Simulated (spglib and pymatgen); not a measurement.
Space group F-43m (No. 216); a = 5.9393 Å, b = 5.9393 Å, c = 5.9393 Å, α = 90.00°, β = 90.00°, γ = 90.00°

```
atom  site  symmetry       x       y       z
----  ----  --------  ------  ------  ------
Hg      4a      -43m  0.0000  0.0000  0.0000
S       4c      -43m  0.2500  0.2500  0.2500
```

The cell is strained by -2 % along [001]; perpendicular directions and fractional coordinates are kept.

Question: What space group results, and how do the sites split?

Answer: Tetragonal, point group -42m (order 8, from 24), Pearson symbol tI4. Sites in one of the equivalent settings:

Space group I-4m2 (No. 119); a = b = 4.200 Å, c = 5.821 Å, α = β = γ = 90.00°

```tsv
atom	site	symmetry	x	y	z
Hg	2a	-4m2	0.0000	0.0000	0.0000
S	2c	-4m2	0.0000	0.5000	0.2500
```

Coordinates from mp-1123 of the Materials Project (computed, not measured). By spglib and pymatgen, symprec 0.01 Å.
